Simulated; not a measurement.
The cell whose phonons are given is a generated cell of Mo: the first start was made by placing the elements on the sites of a structure type, and the end was not matched to a known phase here, so it may be hypothetical. Known forms of Mo include space group No. 229.

Phonons of a relaxed structure of Mo by density-functional perturbation theory (low response-accuracy setting, no LO–TO term) at Γ and zone-boundary points with q components 0 or ½ of the primitive reciprocal vectors. All values below come from PBE (plane waves to 420 eV, PAW, scalar-relativistic). Γ-centred k-mesh 20×20×20, Fermi–Dirac smearing 0.05 eV. The values are rounded to 5 cm⁻¹; in metals and narrow-gap cells they move by 10 % and more with mesh and smearing.

```
Mo
1.0
    0.00000     2.71106     4.46895
    1.32615     0.00000     4.46895
    1.32615     2.71106     0.00000
Mo
2
Direct
  0.25000   0.25000   0.25000
  0.00000   0.00000   0.00000
```

Space group Fddd (No. 70), AFLOW prototype A_oF8_70_a.

```tsv
q	wavenumbers (cm⁻¹; i marks imaginary)
Γ	0 (×3), 135, 160, 220
L (½, 0, 0)	135, 160, 170, 200, 215, 245
Z (½, ½, 0)	70 (×2), 110 (×2), 190 (×2)
Y (½, 0, ½)	105 (×2), 155 (×2), 245 (×2)
```

Q: What do these wavenumbers say about the structure?

A: No instability shows at these points (nothing beyond 15i cm⁻¹, the threshold used here). Other wavevectors were not sampled, so this does not prove stability.

No spin polarisation in the result.
